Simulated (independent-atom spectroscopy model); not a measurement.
Ni: electron backscattering and penetration

Material: Ni, density 8.9 g/cm³ (nominal value). Simulated by single-scattering Monte Carlo in a thick homogeneous target (6000 tracks per energy, so values carry statistical noise): Dirac partial-wave elastic cross sections of free atoms and continuous slowing down by the Joy-Luo formula, without straggling or secondary electrons. Tracks are followed down to 3 % of the beam energy or 100 eV, whichever is larger.

Beam tilt 30° from the normal.

| beam (keV) | backscatter coefficient | mean exit energy / beam energy | depth holding 99 % of tracks (nm) | median deposition depth (nm) | radius holding 90 % of exits (nm) |
| --- | --- | --- | --- | --- | --- |
| 5 | 0.34 | 0.69 | 100 | 29 | 59 |
| 7 | 0.34 | 0.70 | 170 | 51 | 100 |
| 25 | 0.33 | 0.70 | 1400 | 420 | 830 |

Run: 0.94 s of CPU time on 1 thread of Intel(R) Xeon(R) Processor @ 2.60GHz (shared host), peak memory 0.87 GiB.
